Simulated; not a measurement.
## How far is this Mo₂W₃ from the hull?

These are results of DFT PBE, scalar-relativistic, plane waves, PAW, not measurements. Settings: cutoff 420 eV, Γ-centred meshes spaced at most about 0.3 Å⁻¹, and about 0.25 Å⁻¹ or finer for metals (2π included), Gaussian smearing. No spin polarisation.

Energies over the elements count from the elements' standard structures at the same level, with no fitted energy shifts.

These are static total energies at zero pressure. Spin–orbit coupling, which can matter for W, is left out.

The competitors are the elements and 1 reference phase of this chemical system (from databases or known types: MoW), relaxed at the same level; other known phases may be missing.

The candidate was reached from: Mo and W ordered on fcc sites.

```cif
data_structure
_symmetry_space_group_name_H-M 'P 1'
_symmetry_Int_Tables_number 1
_cell_length_a 11.6451
_cell_length_b 11.6451
_cell_length_c 11.6451
_cell_angle_alpha 166.843
_cell_angle_beta 166.843
_cell_angle_gamma 18.649
_cell_volume 81.82
loop_
_atom_site_label
_atom_site_type_symbol
_atom_site_fract_x
_atom_site_fract_y
_atom_site_fract_z
_atom_site_occupancy
Mo1 Mo 0.80012 0.80012 0.00000 1
Mo2 Mo 0.19988 0.19988 0.00000 1
W1 W 0.40003 0.40003 0.00000 1
W2 W 0.00000 0.00000 0.00000 1
W3 W 0.59997 0.59997 0.00000 1
```

Question: Is it stable, and against what?

Answer: Not stable. Its formation energy is 0.367 eV/atom. The lowest competing mixture at this composition is this:

| phase | space group | source | share of atoms | ΔE_f (eV/atom) |
| --- | --- | --- | --- | --- |
| W | - | element | 0.2000 | 0.000 |
| MoW | Cmmm (No. 65) | Materials Project | 0.8000 | -0.002 |

The mixture lies at -0.002 eV/atom, and the candidate lies 0.37 eV/atom above it. The candidate matches no cell in the subsets of the Crystallography Open Database and the Materials Project at hand. The margin is far too high for a likely synthesis.
